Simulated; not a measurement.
CoW:
```
CoW
1.0
    0.00000     2.40994     2.40994
    2.40994     0.00000     2.40994
    2.40994     2.40994     0.00000
Co W
1 1
Direct
  0.00000   0.00000   0.00000
  0.50000   0.50000   0.50000
```

Relaxed with PBEsol. Special points in fractions of this cell's reciprocal vectors: Γ (0.000, 0.000, 0.000); X (0.500, 0.000, 0.500); U (0.625, 0.250, 0.625); K (0.375, 0.375, 0.750); L (0.500, 0.500, 0.500); W (0.500, 0.250, 0.750).

Question: List the band energies nearest the Fermi level at these points for DFT-PBEsol with spin–orbit coupling with PAW potentials.

Answer: In eV from the Fermi level; about four levels below and three above (degenerate sets whole), none deeper than 8.9 eV; points with the same levels are listed once.

```json
[
 {"k": "Γ", "below": "-4.26 -4.26 -4.26 -4.26 -4.09 -4.09", "above": "1.64 1.64 1.64 1.64"},
 {"k": "X", "below": "-1.46 -1.46 -1.29 -1.29", "above": "1.42 1.42 1.72 1.72"},
 {"k": "U", "below": "-1.74 -1.74 -0.53 -0.53", "above": "0.30 0.30 0.82 0.82"},
 {"k": "L", "below": "-1.61 -1.61 -0.34 -0.34", "above": "1.10 1.10 1.42 1.42"},
 {"k": "W", "below": "-1.49 -1.49 -1.42 -1.42", "above": "0.13 0.13 0.24 0.24"}
]
```

Space group Fm-3m (rock salt). The start of the workflow was typed in or built on a structure type; neither database checked (COD, Materials Project) lists it. Its standing as an ambient phase is unchecked. The cell was relaxed with PBEsol under the symmetry of its start. At this level the phase is mechanically unstable. The workflow began spin-polarised and lost its moments. Its formation energy is positive at this level, so the cell may be metastable or incomplete.

Potentials: the earlier of the program's two PAW sets. The files were generated under PBE; for other functionals the program regenerates the frozen cores, and for LDA and PBEsol the local potential too.
